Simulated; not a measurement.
**How far is this Zr3TiC4 from the hull?**

Theory: DFT PBE, scalar-relativistic, plane waves, PAW. Settings: cutoff 420 eV, Γ-centred meshes spaced at most about 0.3 Å⁻¹, and about 0.25 Å⁻¹ or finer for metals (2π included), Gaussian smearing. No spin polarisation.

Energies over the elements count from the elements' standard structures at the same level, with no fitted energy shifts.

All energies are static (0 K, no zero-point motion). The reference form of C is held partly by dispersion forces, which this level lacks.

The competitors are the elements and 10 reference phases of this chemical system (from databases or known types, among them Ti2C, Ti3C2, Ti8C5, TiC, Zr10C9, ZrC, ZrTi, ZrTi2), relaxed at the same level; other known phases may be missing.

The candidate was reached from: Zr and Ti ordered on rock salt sites.

```cif
data_structure
_symmetry_space_group_name_H-M 'Pmmm'
_symmetry_Int_Tables_number 47
_cell_length_a 3.2714
_cell_length_b 4.6335
_cell_length_c 6.5380
_cell_angle_alpha 90.000
_cell_angle_beta 90.000
_cell_angle_gamma 90.000
_cell_volume 99.10
loop_
_atom_site_label
_atom_site_type_symbol
_atom_site_symmetry_multiplicity
_atom_site_Wyckoff_symbol
_atom_site_fract_x
_atom_site_fract_y
_atom_site_fract_z
_atom_site_occupancy
Zr1 Zr 2 q 0.00000 0.00000 0.74585 1
Zr2 Zr 1 f 0.50000 0.50000 0.00000 1
Ti1 Ti 1 h 0.50000 0.50000 0.50000 1
C1 C 2 r 0.00000 0.50000 0.26109 1
C2 C 1 b 0.50000 0.00000 0.00000 1
C3 C 1 d 0.50000 0.00000 0.50000 1
```

The lowest competing mixture at this composition:

```json
{"phase": "TiC", "space group": "Fm-3m (No. 225)", "source": "textbook type", "share of atoms": "0.2500", "ΔE_f (eV/atom)": "-0.831"}
{"phase": "ZrC", "space group": "Fm-3m (No. 225)", "source": "textbook type", "share of atoms": "0.7500", "ΔE_f (eV/atom)": "-0.858"}
```

**Question.** What are the hull's energy here, the candidate's formation energy and its margin?

**Answer.** The hull lies at -0.851 eV/atom, the weighted sum of the last column. The candidate has -0.797 eV/atom, which is 54 meV/atom above it (55 meV/atom from unrounded values). The candidate matches no cell in the subsets of the Crystallography Open Database and the Materials Project at hand. It is metastable at best. Whether it is a true minimum wasn't tested by phonons.
